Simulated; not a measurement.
TiO₂ in space group Pbca (No. 61; Ti on 8c, O on 8c, O on 8c) at seven volumes, r²SCAN (plane waves, PAW), shape and atoms relaxed at each. One row is withheld.

```
V (Å³/atom)  P (GPa)  gap on the k-mesh (eV)
-----------  -------  ----------------------
9.757          23.98                    2.77
10.079             ?                       ?
10.400          7.07                    2.74
10.722          0.00                    2.74
11.044         -5.87                    2.76
11.365        -10.34                    2.82
11.687        -13.28                    2.91
```

Task: Fit the shown pressures and predict the withheld one.

Result: P = (3/2)B₀(x^(7/2) − x^(5/2))[1 + (3/4)(B′ − 4)(x − 1)] with x = (V₀/V)^(2/3). Least squares on the six rows gives V₀ = 10.721 Å³/atom, B₀ = 199 GPa, B′ = 5.29. At V = 10.079, x = 1.0420 and P = 14.47 GPa. The run itself gave 15.25 GPa.

Task: Do the same for the gap.

Result: A parabola in y = ln(V/V₀) gives E_g = 2.74 + (0.8)y + (13)y² eV; at y = -0.0618 that is 2.74 eV. The run gave 2.75 eV.

Symmetry was held in the r²SCAN relaxation; of distortions, only those at the zone centre were tested. The run is not spin-polarised.

Potentials: the later of the program's two PAW sets.
